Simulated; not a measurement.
Stress against strain in YTl

```
CELL_PARAMETERS angstrom
3.75100 0.00000 0.00000
0.00000 3.75100 0.00000
0.00000 0.00000 3.75100
ATOMIC_POSITIONS crystal
Y 0.50000 0.50000 0.50000
Tl 0.00000 0.00000 0.00000
```

Atom numbers follow the list: Y1, Tl2.

The geometry is COD entry 1527195, unchecked; take it as a test cell.

No spin–orbit coupling, which matters for the heavy atoms here.

Computed with DFT, LDA, all-electron LAPW, scalar-relativistic.

Settings: a Γ-centred 11×11×11 k mesh, Fermi–Dirac smearing of 0.08 eV, basis error target 0.25 meV/atom, no spin polarisation.

The strain is applied along the Cartesian axes of the cell as listed (the other components stay zero). Fractional coordinates are held (clamped ions).

σ is the change of stress from the unstrained cell, whose pressure is -2.99 GPa (positive in compression); in σ tension is positive, so slopes are stress–strain coefficients at that pressure. In a metal the k mesh adds noise.

Only quantities that a quadratic follows smoothly over the whole series are listed; rougher ones are left out.

```
εxx = εyy  σzz (GPa)  σxx (GPa)
  -0.0200      -2.31      -2.60
  -0.0100      -1.09      -1.23
   0.0000       0.00       0.00
   0.0200       1.82       2.05
```

Fit the series and read off the stiffness at zero strain.

Least-squares fits y = p0 + p1 x + p2 x² to the rows give σzz (GPa): p1 = 103, p2 = -620; σxx (GPa): p1 = 116, p2 = -690. So 2 C12 = 103 GPa and C11 + C12 = 116 GPa.

One run, at εxx = εyy = 0.0100, is withheld. Predict its row.

The fits give 0.97, 1.09; the run gave 0.97, 1.09.

Run times: 5 timed runs behind this (inputs of 2 atoms) needed 42 to 52 s of wall time each (median 51 s), on one thread of Arm Neoverse V2. Launch command: `dft run input.yaml --threads 1 --pin off --max-ram 3072MiB --backend cpu --events-out ev --progress --plain --runs-dir out`. The hosts were shared, and the program was a development build.
